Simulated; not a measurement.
Property card for CaIn2

CaIn2:
```yaml
crystal:
  lattice:
    - [4.96334, 0.00000, 0.00000]
    - [-2.48167, 4.29838, 0.00000]
    - [0.00000, 0.00000, 7.80578]
  atoms:
    - { symbol: Ca, position: [0.00000, 0.00000, 0.75000] }
    - { symbol: Ca, position: [0.00000, 0.00000, 0.25000] }
    - { symbol: In, position: [0.33333, 0.66667, 0.95197] }
    - { symbol: In, position: [0.66667, 0.33333, 0.04803] }
    - { symbol: In, position: [0.66667, 0.33333, 0.45197] }
    - { symbol: In, position: [0.33333, 0.66667, 0.54803] }
```

Space group P6_3/mmc (No. 194); conventional cell a = 4.9633 Å, b = 4.9633 Å, c = 7.8058 Å, α = 90.00°, β = 90.00°, γ = 120.00°.

Method: PBE in a plane-wave PAW code. Structure relaxed to zero pressure with the same functional. Other levels are named where they apply.

**Cell and energy**

| Property | Value |
|---|---|
| Volume per atom | 27.76 Å³ |
| Density | 5.38 g/cm³ |
| Formation energy from the elements (no fitted shifts) | -0.45 eV/atom |

**Electronic structure**

| Property | Value |
|---|---|
| Electronic character | metallic (no gap) |
| Density of states at the Fermi level | 0.17 states/eV per atom (mean over ±0.08 eV) |
| Gap with spin–orbit coupling | none (metallic) |

**Mechanics**

| Item | Result |
|---|---|
| Bulk modulus (Birch–Murnaghan fit) | 37.7 GPa |
| Pressure derivative B′ | 4.8 |
| Elastic constants (relaxed ions, GPa) | C11 = 77.1, C12 = 34.1, C13 = 16.3, C33 = 63.2, C44 = 32.5 |
| Mechanical stability | stable (all eigenvalues of C positive) |
| Hill bulk and shear moduli | 38.3 and 26.8 GPa |
| Young's modulus | 65.1 GPa |
| Poisson's ratio | 0.22 |
| Debye temperature from the elastic constants | 243 K |

**Phonons**

| Quantity | Value |
|---|---|
| Highest zone-centre frequency | 178 cm⁻¹ |
| Zone-centre stability | no imaginary mode at Γ |

**Charges**

| Quantity | Result |
|---|---|
| Bader charges | Ca +1.28, In -0.64 e |

The workflow started from a Materials Project entry (that database holds measured and hypothetical structures alike); the Crystallography Open Database copy checked does not list it. Its standing as an ambient phase is unchecked. The cell was relaxed with PBE under the symmetry of its start. As this level gives no gap, shear constants depend on the k-mesh and smearing (Fermi–Dirac, 0.1 eV here). As this level gives no gap, phonon frequencies hold no LO–TO term and depend on the k-mesh and smearing (Fermi–Dirac, 0.1 eV here). Axis ratios of metals converge slowly with the k-mesh, so a and c are less sure than the volume. The references are the lowest solids computed at this level, not always the standard phases. Scalar-relativistic: spin–orbit coupling is off unless named, which matters more the heavier the elements.

Potentials: the later of the program's two PAW sets.
